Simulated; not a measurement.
HfCo₇:
```
HfCo7
1.0
    5.03955     0.00000     0.00000
    0.00000     5.03955     0.00000
    0.00000     0.00000     3.49305
Hf Co
1 7
Direct
  0.50000   0.50000   0.50000
  0.00000   0.00000   0.50000
  0.23033   0.23033   0.00000
  0.76967   0.76967   0.00000
  0.76967   0.23033   0.00000
  0.23033   0.76967   0.00000
  0.00000   0.50000   0.50000
  0.50000   0.00000   0.50000
```

Relaxed with PBEsol. Special points in fractions of this cell's reciprocal vectors: Γ (0.000, 0.000, 0.000); X (0.000, 0.500, 0.000); M (0.500, 0.500, 0.000); Z (0.000, 0.000, 0.500); R (0.000, 0.500, 0.500); A (0.500, 0.500, 0.500).

List the band energies nearest the Fermi level at these points for plane-wave PAW PBEsol without spin polarisation.

In eV from the Fermi level; about four levels below and three above (degenerate sets whole), none deeper than 8.9 eV; points with the same levels are listed once.

```json
[
 {"k": "Γ", "below": "-0.58 -0.51 -0.32 -0.07", "above": "0.02 0.02 0.35"},
 {"k": "X", "below": "-0.45 -0.42 -0.32 -0.25", "above": "0.00 0.12 0.19"},
 {"k": "M", "below": "-0.25 -0.15 -0.02 -0.02", "above": "0.54 0.54 1.98"},
 {"k": "Z", "below": "-0.38 -0.38 -0.29 -0.03 -0.01", "above": "0.16 0.28 0.36 0.36 0.36"},
 {"k": "R", "below": "-1.14 -1.14 -0.99 -0.72 -0.10", "above": "0.06 0.14 0.20"},
 {"k": "A", "below": "-0.59 -0.59 -0.47 -0.08", "above": "0.20 0.20 1.58"}
]
```

Space group P4/mmm. The first step of the workflow began from a Materials Project structure, measured or hypothetical; the Crystallography Open Database copy checked does not list it. Whether it is the stable phase at ambient conditions was not checked. The cell was relaxed with PBEsol under the symmetry of its start; its stability against distortions is not shown here. No spin polarisation was allowed, though so cobalt-rich a compound is probably ferromagnetic: these are the bands of a non-magnetic state, which is probably not the lowest. Scalar-relativistic: spin–orbit coupling is off unless named, which matters more the heavier the elements.

Potentials: the later of the program's two PAW sets.
